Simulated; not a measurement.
Co (space group Fd-3m)

```xyz
6
Lattice="0.0000 3.2045 3.2045 3.2045 0.0000 3.2045 3.2045 3.2045 0.0000" Properties=species:S:1:pos:R:3 pbc="T T T"
Co     4.8068     4.8068     4.8068
Co     3.2045     3.2045     3.2045
Co     2.4034     2.4034     0.8011
Co     2.4034     0.8011     2.4034
Co     0.8011     0.8011     0.8011
Co     0.8011     2.4034     2.4034
```

The slice is a {100} plane (indices of the conventional cell) through the point (0.500, 0.500, 0.500) (fractional), spanned by u = [100] and v = [0 1 -1] in vectors of this cell: u (4.53 Å) and v (4.53 Å, at 90° to u). It covers one period; positions are fractions (u, v).

The numbers are results of PBEsol (plane waves to 420 eV, PAW, scalar-relativistic), not measurements. k mesh 13×13×13. Near the nuclei the fields are pseudised (PAW); where an atom keeps semicore shells as valence, they peak there. Co was relaxed with its symmetry unable to fall. Relaxed Co ends ferromagnetic. This structure of Co comes from the Materials Project and wasn't matched to a measured cell, so whether it has been observed is unchecked; the measured ambient cells at hand have space group No. 194 or 225. The magnetic order is the one the run started from; other orders were not tried.

Problem. Sketch the spin density, up minus down on this plane as a map.

Solution. 
```
|#*-.                         .-*|
|=-.                           .-|
|..                             .|
|                                |
|                                |
|                                |
|                                |
|                                |
|                                |
|                                |
|                                |
|                                |
|                                |
|                                |
|                                |
|                                |
|                                |
|                                |
|                                |
|                                |
|                                |
|                                |
|                                |
|                                |
|                                |
|                                |
|                                |
|                                |
|..                             .|
|=-.                           .-|
|#*-.                         .-*|
|@#=.                         .=#|
```
Scale: ten equal steps from -0.03 (start of ' ') to 8.01 (end of '@'), in the order ' .:-=+*#%@'. Values: spin density, up minus down in e/Å³. The map has 32 points along u (one character each, u = 0 at the left) and 32 along v (v = 0 in the bottom row).
